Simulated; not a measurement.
BeS (wurtzite, space group No. 186), the unnamed program at the PBEsol level (PAW). The conduction-band minimum lies at K, with 2 equivalent valleys. Second derivatives d²E/dk² of the lowest band at one valley (eV·Å²), along Cartesian directions:

```
direction  d²E/dk²
---------  -------
[100]        15.00
[010]        15.00
[001]        25.39
[110]        15.00
[101]        20.19
[011]        20.19
```

Task: Find the principal effective masses, the density-of-states mass and the conductivity mass.

Result: Off-diagonal terms follow from H_xy = H[110] − (H_xx + H_yy)/2, and m*/mₑ = 7.620 eV·Å² over each eigenvalue: 0.30, 0.51, 0.51. One valley's DOS mass (m₁m₂m₃)^(1/3) = 0.43, conductivity mass 3/(Σ 1/mᵢ) = 0.41 mₑ.

Task: What effective density of states Nc follows at 300 K for parabolic valleys?

Result: Nc = 2.509e19 × 2 × (0.43)^(3/2) ≈ 1.4e19 cm⁻³.

Task: With the computed static dielectric constant 7.20 (mean of the diagonal), estimate a hydrogenic donor's binding energy and radius.

Result: E = 13.606 eV × 0.41/7.20² ≈ 110 meV; a = 0.529 Å × ε/m* ≈ 9.3 Å. Semilocal masses tend to be too small where the gap is.

Space group P6_3mc (wurtzite). The start of the workflow was typed in or built on a structure type; neither database checked (COD, Materials Project) lists it. COD files the formula under space group No. 216, so this cell is another polymorph or a model. Its standing as an ambient phase is unchecked. The cell was relaxed with PBEsol under the symmetry of its start; phonons on a q-mesh show no instability.

Potentials: the earlier of the program's two PAW sets. The files were generated under PBE; for other functionals the program regenerates the frozen cores, and for LDA and PBEsol the local potential too.
